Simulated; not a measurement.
A run. Input:

Input:
```yaml
crystal:
  lattice:
    - [4.5582844166, 0.0, 0.0]
    - [0.0, 3.038367568, 0.0]
    - [-1.5212074627, 0.0, 6.7006316333]
  atoms:
    - { symbol: Nb, position: [0.6907843758, 0.0, 0.3234943084] }
    - { symbol: Nb, position: [0.3092156242, 0.0, 0.6765056916] }
    - { symbol: Nb, position: [0.0, 0.0, 0.0] }
    - { symbol: Ru, position: [0.5, 0.5, 0.0] }
    - { symbol: Ru, position: [0.205610722, 0.5, 0.3481411694] }
    - { symbol: Ru, position: [0.794389278, 0.5, 0.6518588306] }
kpoints:
  mp_grid: { grid: [9, 13, 6] }
basis: { xc_grid: 2 }
hamiltonian:
  xc: pbesol
  pseudopotentials: { paw: { folder: ./paw }, kind: paw }
scf:
  occupations: { method: gaussian, width: 0.1 }
relax:
  f_tol: 0.002
  max_steps: 60
  cell: { stress_tol: 0.015 }
output: { eigenvalues: true }
```

Output (shortened):

```
Pseudopotential: Nb, paw, valence charge 13
Pseudopotential: Ru, paw, valence charge 16
Functional definition: PBEsol
Crystal: 6 atoms, lattice volume = 92.802 Å³
Basis set: ecut = 420 eV, 1795 PW (Γ), exchange–correlation on 64×48×96 points (8 copies of the dense FFT grid, shifted against one another)
Bands: 53, of which v1, the nominal top of the filled ones, is band 44 counted from 1 (43 counted from 0)
Symmetry: 4 space group operations
Space group: P2/m (ITA 10), of the structure as read, at distance tolerance 4.5e-5 Å
k-points: 196 of 702
SCF 1 converged in 8 iterations: F = -30937.251130 eV  dr2 = 8.08e-8
relax step   1: F+E_penalty+E_count = -30937.25113019 eV  Δ(F+E_penalty+E_count) = +0.000e0 eV  max|allowed force component| = 2.668e-2 eV/Å  Δτ_max = 0.0000 Å  P = -0.120 GPa  Ω = 92.802 Å³  (8 SCF iters, dr2 threshold 1.00e-7 eV, accepted)
Crystal: 6 atoms, lattice volume = 92.644 Å³
SCF 2 converged in 6 iterations: F = -30937.251053 eV  dr2 = 6.54e-9
relax step   2: F+E_penalty+E_count = -30937.25105274 eV  Δ(F+E_penalty+E_count) = +7.745e-5 eV  max|allowed force component| = 2.217e-2 eV/Å  Δτ_max = 0.0078 Å  P = +0.285 GPa  Ω = 92.644 Å³  energy of the carried Pulay correction = +1.116e-4 eV  (6 SCF …
Crystal: 6 atoms, lattice volume = 92.758 Å³
SCF 3 converged in 8 iterations: F = -30937.251439 eV  dr2 = 2.73e-12
relax step   3: F+E_penalty+E_count = -30937.25143894 eV  Δ(F+E_penalty+E_count) = -3.087e-4 eV  max|allowed force component| = 3.000e-3 eV/Å  Δτ_max = 0.0039 Å  P = -0.015 GPa  Ω = 92.758 Å³  energy of the carried Pulay correction = +3.109e-5 eV  (8 SCF iters, accepted)
Crystal: 6 atoms, lattice volume = 92.749 Å³
Basis set: ecut = 420 eV, 1799 PW (Γ), exchange–correlation on 64×48×96 points (8 copies of the dense FFT grid, shifted against one another)
SCF 4 converged in 6 iterations: F = -30937.251450 eV  dr2 = 4.00e-12
relax step   4: F+E_penalty+E_count = -30937.25145009 eV  Δ(F+E_penalty+E_count) = -1.115e-5 eV  max|allowed force component| = 1.283e-3 eV/Å  Δτ_max = 0.0002 Å  P = +0.009 GPa  Ω = 92.749 Å³  energy of the carried Pulay correction = +3.714e-5 eV  (6 SCF …
Crystal: 6 atoms, lattice volume = 92.752 Å³
SCF 5 converged in 6 iterations: F = -30937.251451 eV  dr2 = 4.89e-12
relax step   5: F+E_penalty+E_count = -30937.25145143 eV  Δ(F+E_penalty+E_count) = -1.335e-6 eV  max|allowed force component| = 8.362e-4 eV/Å  Δτ_max = 0.0003 Å  P = +0.001 GPa  Ω = 92.752 Å³  energy of the carried Pulay correction = +3.489e-5 eV  (6 SCF …
Crystal: 6 atoms, lattice volume = 92.752 Å³
SCF 6 converged in 8 iterations: F = -30937.251416 eV  dr2 = 2.94e-17
relax step   6: F+E_penalty+E_count = -30937.25141556 eV  Δ(F+E_penalty+E_count) = +3.586e-5 eV  max|allowed force component| = 8.390e-4 eV/Å  Δτ_max = 0.0000 Å  P = +0.001 GPa  Ω = 92.752 Å³  stress off target by 5.16e-3 GPa  SCF on the basis re-selected at …
SCF converged after 8 iterations
Stability not checked: this state was not tested for a lower state beside it, because too few of the mixer's solves of this state at the end of the SCF gave a …
Free energy (F): -30937.251416 eV
Harris-Foulkes:  -30937.251416 eV  (|F-HF|=7.28e-12)
Internal energy: -30937.219914 eV  (E = F + TS)
E sigma→0 (E₀):  -30937.235665 eV
Entropy (-TS):   -0.031502 eV (-5.250 meV/atom)
Fermi energy:    20.944259 eV
--- Per-component energies (eV) ---
  E_band       = -389.133777
  E_kinetic    = 2504.049537
  E_local      = -6014.563410  (includes V_loc(G=0)·N_el)
  E_nonlocal   = 1533.695707
  E_hartree    = 2026.616292
  E_xc         = -1003.716606
  E_vxc        = -1247.095024  (∫ρ·V_xc dr)
  E_paw        = -19400.180596  (= ΣΔE_a)
  E_vpaw       = -1218.455165  (= ΣTr[D̂ρ^β])
  E_aug_tail   = 0.001993  (compensation charges beyond the density's cutoff)
  E_ewald      = -10584.448849
  E_core_change = 1.326019  (= ΣΔE_core)
  E_smearing   = -0.031502  (= −TS)
  E_closure    = 0.000000  (closes the sum)
  Σ components = -30937.251416   (vs F -30937.251416, Δ=0.00e0)
--- Forces (eV/Å), atoms counted from 1 ---
  atom   1  Nb    -0.00019858     0.00000000    -0.00083904
  atom   2  Nb     0.00019858     0.00000000     0.00083904
  atom   3  Nb     0.00000000     0.00000000     0.00000000
  atom   4  Ru     0.00000000     0.00000000     0.00000000
  atom   5  Ru    -0.00054803     0.00000000     0.00042008
  atom   6  Ru     0.00054803     0.00000000    -0.00042008
  max |Σ_I F_I| component: 1.08e-19 eV/Å
--- Stress (GPa, compression-positive) ---
        0.005016       0.000000       0.000766
        0.000000      -0.004436       0.000000
        0.000766       0.000000       0.001182
  P = ⅓ Tr σ = 0.0006 GPa (0.006 kbar)
--- Band table (eV; the first three rows and the last of 196) ---
  k-point 0: bands = ["-51.7223", "-51.6896", "-51.6786", "-34.1481", "-34.1254", "-33.9522", "-21.8361", "-21.7882", "-21.7693", "-21.7580", "-21.7119", "-21.6927", "-21.6492", "-21.6475", "-21.6307", "-10.4386", "-10.3464", "-10.2668", "-10.1767", …
  k-point 1: bands = ["-51.7223", "-51.6900", "-51.6784", "-34.1472", "-34.1267", "-33.9518", "-21.8432", "-21.7907", "-21.7732", "-21.7415", "-21.7117", "-21.6918", "-21.6533", "-21.6478", "-21.6305", "-10.4574", "-10.3227", "-10.2575", "-10.1768", …
  k-point 2: bands = ["-51.7221", "-51.6906", "-51.6780", "-34.1450", "-34.1297", "-33.9510", "-21.8551", "-21.7942", "-21.7737", "-21.7162", "-21.7114", "-21.6898", "-21.6647", "-21.6485", "-21.6302", "-10.4819", "-10.2892", "-10.2392", "-10.1729", …
  k-point 195: bands = ["-51.7088", "-51.6733", "-51.6701", "-34.0838", "-34.0804", "-33.9012", "-21.8889", "-21.8441", "-21.8156", "-21.8112", "-21.7821", "-21.7569", "-21.6920", "-21.6658", "-21.6445", "-10.5235", "-10.5005", "-10.4480", "-10.3159", …
--- Relaxed structure (5 steps of the walk, 4 accepted, 1 SCFs on fresh bases) ---
  F+E_penalty+E_count = -30937.25141556 eV   max|allowed force component| = 8.390e-4 eV/Å   (the final SCF, on the basis selected at the relaxed cell)
  cell:  # Å, volume = 92.7525 Å³
    - [4.562495392861907, 6.959446116136431e-19, -4.6480438039915174e-5]
    - [4.638884597351365e-19, 3.0341892322111907, 9.277769194702179e-19]
    - [-1.5226810909764328, 1.813809772879418e-18, 6.700103323020182]
  atoms:
    - { symbol: Nb, position: [0.6912350735304341, 0.0, 0.32329507044904127] }
    - { symbol: Nb, position: [0.30876492646956566, 0.0, 0.6767049295509587] }
    - { symbol: Nb, position: [0.0, 6.525304467998525e-55, 0.0] }
    - { symbol: Ru, position: [0.5, 0.49999999999999994, 0.0] }
    - { symbol: Ru, position: [0.20643081333326904, 0.49999999999999994, 0.34789304474424576] }
    - { symbol: Ru, position: [0.7935691866667309, 0.49999999999999994, 0.6521069552557545] }
```

Cost: about 8 core-minutes (a rough figure) on shared cores.

The start of the workflow was typed in or built on a structure type; neither database checked (COD, Materials Project) lists it. COD files the formula under space group No. 123, 221. Its standing as an ambient phase is unchecked. The PBEsol relaxation kept the symmetry of its start; its stability against distortions is not shown here. The run is not spin-polarised. Scalar-relativistic: spin–orbit coupling is off unless named, which matters more the heavier the elements.

Potentials: the earlier of the program's two PAW sets. The files were generated under PBE; for other functionals the program regenerates the frozen cores, and for LDA and PBEsol the local potential too.

The program is a plane-wave DFT code.
